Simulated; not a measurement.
AlH$_{3}$:
```
CELL_PARAMETERS angstrom
      2.17197     1.25399     3.92429
     -2.17197     1.25399     3.92429
      0.00000    -2.50798     3.92429
ATOMIC_POSITIONS crystal
  Al 0.50000 0.50000 0.50000
  Al 0.00000 0.00000 0.00000
  H  0.40264 0.75000 0.09736
  H  0.59736 0.25000 0.90264
  H  0.09736 0.40264 0.75000
  H  0.90264 0.59736 0.25000
  H  0.75000 0.09736 0.40264
  H  0.25000 0.90264 0.59736
```

Relaxed with PBEsol. Independent-particle spectrum: no excitons, no local fields, no scissors shift; 0.1 eV broadening; ε₁ of the summed bands alone.

Tabulate the dielectric function from DFT-PBEsol with PAW potentials.



```csv
E (eV),ε₁ xx,ε₂ xx,ε₁ zz,ε₂ zz
0.0,5.16,0.00,5.31,0.00
0.3,5.17,0.00,5.32,0.00
0.6,5.20,0.00,5.35,0.00
0.9,5.24,0.00,5.41,0.00
1.2,5.31,0.00,5.48,0.00
1.5,5.40,0.00,5.58,0.00
1.8,5.52,0.00,5.71,0.00
2.1,5.67,0.00,5.88,0.00
2.4,5.86,0.00,6.08,0.00
2.7,6.10,0.01,6.35,0.00
3.0,6.39,0.01,6.70,0.00
3.3,6.78,0.03,7.15,0.01
3.6,7.31,0.05,7.77,0.02
3.9,8.12,0.20,8.69,0.06
4.2,8.98,0.56,10.44,0.41
4.5,10.07,1.14,11.79,1.80
4.8,11.68,1.97,14.42,3.47
5.1,14.41,4.43,16.91,11.87
5.4,15.97,10.60,9.81,16.37
5.7,9.30,16.98,1.56,14.74
6.0,1.43,15.62,-0.47,10.99
6.3,-0.09,11.36,0.18,8.65
6.6,-0.11,10.42,0.57,8.31
6.9,-0.56,9.67,0.04,8.55
7.2,-2.26,8.62,-1.08,8.53
7.5,-2.42,7.40,-2.31,7.01
7.8,-2.74,6.54,-2.13,6.36
8.1,-2.99,5.81,-2.87,6.03
8.4,-3.27,4.89,-2.99,4.45
8.7,-3.16,3.80,-2.65,3.96
9.0,-2.77,3.25,-2.73,3.45
9.3,-2.48,2.81,-2.49,2.73
9.6,-2.24,2.46,-2.07,2.34
9.9,-2.05,2.24,-1.74,2.27
10.2,-1.91,1.95,-1.88,2.17
10.5,-1.70,1.74,-1.69,1.73
10.8,-1.56,1.58,-1.46,1.63
11.1,-1.43,1.43,-1.37,1.55
11.4,-1.30,1.27,-1.29,1.35
11.7,-1.16,1.17,-1.14,1.26
12.0,-1.07,1.07,-1.09,1.18
```

From ε at 4.0 eV (xx: 8.38 + 0.33i), find n, k, the normal reflectivity and the absorption coefficient.

n = 2.90, k = 0.057, R = 24 %, α = 2kE/ħc = 23000 cm⁻¹.

With all bands, ε∞ without local fields is 5.19 (xx = yy), 5.34 (zz). DFPT, with local fields, gives 4.96 (xx = yy), 5.17 (zz).

Space group R-3c. The workflow started from a Materials Project entry (that database holds measured and hypothetical structures alike); the Crystallography Open Database files this formula in space group No. 167, but the cells were not matched. Its standing as an ambient phase is unchecked. Symmetry was held in the PBEsol relaxation; its stability against distortions is not shown here.

Potentials: the later of the program's two PAW sets.
